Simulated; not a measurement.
Input file for the program:

Input:
```yaml
crystal:
  lattice:
    - [1.8912375803, 1.0919065261, 3.3666209558]
    - [-1.8912375803, 1.0919065261, 3.3666209558]
    - [0.0, -2.1838130522, 3.3666209558]
  atoms:
    - { symbol: As, position: [0.2301994939, 0.2301994939, 0.2301994939] }
    - { symbol: As, position: [0.7698005061, 0.7698005061, 0.7698005061] }
kpoints:
  mp_grid: { grid: [13, 13, 13] }
  band_path:
    path:
      - [[0.0, 0.0, 0.0], [0.5, 0.5, 0.5], [0.7632053711, 0.2367946289, 0.5]]  # Γ-T-H_2
      - [[0.5, -0.2367946289, 0.2367946289], [0.5, 0.0, 0.0], [0.0, 0.0, 0.0], [0.3683973145, -0.3683973145, 0.0]]  # H_0-L-Γ-S_0
      - [[0.6316026855, 0.0, 0.3683973145], [0.5, 0.0, 0.5], [0.0, 0.0, 0.0]]  # S_2-F-Γ
    npoints: 16
basis: { xc_grid: 2 }
hamiltonian:
  xc: pbesol
  pseudopotentials: { paw: { folder: ./paw }, kind: paw }
scf:
  n_extra_bands: 8
  convergence: { dr2_threshold: 0.0000000001 }
  occupations: { method: gaussian, width: 0.05 }
checkpoint: { write: metal.run }
output:
  forces: true
  stress: true
  eigenvalues: true
  cutoff_correction: 700 eV
  dos:
    e_range: [-15.0, 12.0]
    de: 0.05
    nscf_kmesh: { grid: [20, 20, 20] }
    projected: { site_lists: { cell: [As] } }
```

Output (shortened):

```
Pseudopotential: As, paw, valence charge 15
Functional definition: PBEsol
Crystal: 2 atoms, lattice volume = 41.714 Å³
Basis set: ecut = 420 eV, 821 PW (Γ), exchange–correlation on 54×54×54 points (8 copies of the dense FFT grid, shifted against one another)
Bands: 23, of which v1, the nominal top of the filled ones, is band 15 counted from 1 (14 counted from 0)
Symmetry: 12 space group operations
Space group: R-3m (ITA 166), of the structure as read, at distance tolerance 3.5e-5 Å
k-points: 231 of 2197
SCF iter   1: F=—  HF=-9626.073438 eV  |F-HF|=—  |Δ(HF+E_count)|=         —  Δρ=2.26e-2  dr2=1.32e-1  ethr=3.10e-3  ⟨swp⟩=5.6  Hψ=24519  notcnv=0  defer=12
preconditioner: auto → Kerker (q_TF=auto, 2.582 Å⁻¹)
SCF iter   2: F=—  HF=-9626.065062 eV  |F-HF|=—  |Δ(HF+E_count)|=   8.38e-3  Δρ=1.44e-2  dr2=5.73e-2  ethr=4.39e-4  ⟨swp⟩=2.0  Hψ=8265  notcnv=0  defer=710
SCF iter   3: F=—  HF=-9626.057886 eV  |F-HF|=—  |Δ(HF+E_count)|=   7.18e-3  Δρ=1.65e-3  dr2=1.41e-3  ethr=1.91e-4  ⟨swp⟩=2.0  Hψ=5736  notcnv=0  defer=710
SCF iter   4: F=—  HF=-9626.058180 eV  |F-HF|=—  |Δ(HF+E_count)|=   2.94e-4  Δρ=6.28e-4  dr2=1.81e-4  ethr=4.70e-6  ⟨swp⟩=2.0  Hψ=9045  notcnv=0  defer=710
SCF iter   5: F=—  HF=-9626.057983 eV  |F-HF|=—  |Δ(HF+E_count)|=   1.97e-4  Δρ=3.21e-4  dr2=5.47e-5  ethr=6.04e-7  ⟨swp⟩=2.3  Hψ=7858  notcnv=0  defer=710
SCF iter   6: F=—  HF=-9626.058010 eV  |F-HF|=—  |Δ(HF+E_count)|=   2.69e-5  Δρ=9.25e-5  dr2=3.20e-6  ethr=1.82e-7  ⟨swp⟩=2.9  Hψ=7999  notcnv=0  defer=710
SCF iter   7: F=—  HF=-9626.058008 eV  |F-HF|=—  |Δ(HF+E_count)|=   1.56e-6  Δρ=2.04e-5  dr2=7.69e-8  ethr=1.07e-8  ⟨swp⟩=2.0  Hψ=8068  notcnv=0  defer=710
SCF iter   8: F=—  HF=-9626.058008 eV  |F-HF|=—  |Δ(HF+E_count)|=   7.47e-8  Δρ=5.04e-6  dr2=7.73e-9  ethr=2.56e-10  ⟨swp⟩=2.0  Hψ=8068  notcnv=0  defer=710
SCF iter  10: F=-9626.058008 eV  HF=-9626.058008 eV  |F-HF|=0.00e0  |Δ(HF+E_count)|=  3.82e-11  Δρ=2.84e-7  dr2=4.53e-11  ethr=1.00e-12  ⟨swp⟩=8.8  Hψ=24286  notcnv=0
SCF 1 converged in 10 iterations: F = -9626.058008 eV  dr2 = 4.53e-11
NSCF: frozen V_eff on 115 k-points
NSCF: frozen V_eff on 781 k-points
SCF converged after 10 iterations
Free energy (F): -9626.058008 eV
Harris-Foulkes:  -9626.058008 eV  (|F-HF|=0.00e0)
Internal energy: -9626.057853 eV  (E = F + TS)
E sigma→0 (E₀):  -9626.057931 eV
Entropy (-TS):   -0.000155 eV (-0.077 meV/atom)
Estimated correction to a cutoff of 700 eV: -0.001617 eV
Fermi energy:    10.586756 eV
--- Per-component energies (eV) ---
  E_band       = -473.956143
  E_kinetic    = 193.547471
  E_local      = -3781.104269  (includes V_loc(G=0)·N_el)
  E_nonlocal   = -783.118653
  E_hartree    = 2135.408288
  E_xc         = -139.701861
  E_vxc        = -147.062602  (∫ρ·V_xc dr)
  E_paw        = -3942.467997  (= ΣΔE_a)
  E_vpaw       = -227.034721  (= ΣTr[D̂ρ^β])
  E_aug_tail   = -0.000010  (compensation charges beyond the density's cutoff)
  E_ewald      = -3310.553683
  E_core_change = 1.932860  (= ΣΔE_core)
  E_smearing   = -0.000155  (= −TS)
  E_closure    = 0.000000  (closes the sum)
  Σ components = -9626.058008   (vs F -9626.058008, Δ=0.00e0)
  [band-id]    e_kinetic+e_local+e_nonlocal+2·e_hartree+e_vxc+e_vpaw+e_augmentation_tail = -473.956208   (vs E_band -473.956143, Δ=-6.55e-5)
--- Forces (eV/Å), atoms counted from 1 ---
  atom   1  As     0.00000000     0.00000000    -0.00025740
  atom   2  As     0.00000000     0.00000000     0.00025740
  max |Σ_I F_I| component: 2.89e-19 eV/Å
--- Stress (GPa, compression-positive) ---
       -0.006528       0.000000       0.000000
        0.000000      -0.006528       0.000000
        0.000000       0.000000       0.005229
  P = ⅓ Tr σ = -0.0026 GPa (-0.026 kbar)
--- Band table (eV; the first three rows and the last of 231) ---
  k-point 0: bands = ["-25.7848", "-25.7848", "-25.7402", "-25.7402", "-25.7132", "-25.6740", "-25.6740", "-25.6632", "-25.6285", "-25.6285", "-4.6157", "4.9556", "8.1547", "8.4657", "8.4657", "12.6321", "13.6578", "13.6578", "17.0199", "17.0199", "17.4096", …
  k-point 1: bands = ["-25.7838", "-25.7830", "-25.7395", "-25.7390", "-25.7126", "-25.6749", "-25.6744", "-25.6642", "-25.6301", "-25.6297", "-4.5354", "4.6141", "8.1812", "8.4253", "8.5331", "12.7022", "13.4656", "13.5263", "16.5661", "16.9559", "17.0669", …
  k-point 2: bands = ["-25.7810", "-25.7778", "-25.7376", "-25.7354", "-25.7108", "-25.6773", "-25.6754", "-25.6673", "-25.6347", "-25.6329", "-4.2954", "3.7682", "8.1255", "8.3221", "8.7898", "12.6013", "13.0463", "13.1316", "16.1373", "16.8647", "17.1662", …
  k-point 230: bands = ["-25.7656", "-25.7649", "-25.7323", "-25.7317", "-25.7052", "-25.6789", "-25.6783", "-25.6707", "-25.6507", "-25.6503", "-2.8679", "0.1970", "7.7390", "8.5730", "10.1354", "11.0313", "11.2286", "12.9244", "18.6165", "20.8511", …
```

Cost: about 50 core-seconds (a rough figure) on shared cores.

The PBEsol relaxation kept the symmetry of its start. Scalar-relativistic: spin–orbit coupling is off unless named, which matters more the heavier the elements.

Potentials: the earlier of the program's two PAW sets. The files were generated under PBE; for other functionals the program regenerates the frozen cores, and for LDA and PBEsol the local potential too.

The program is a plane-wave DFT code.
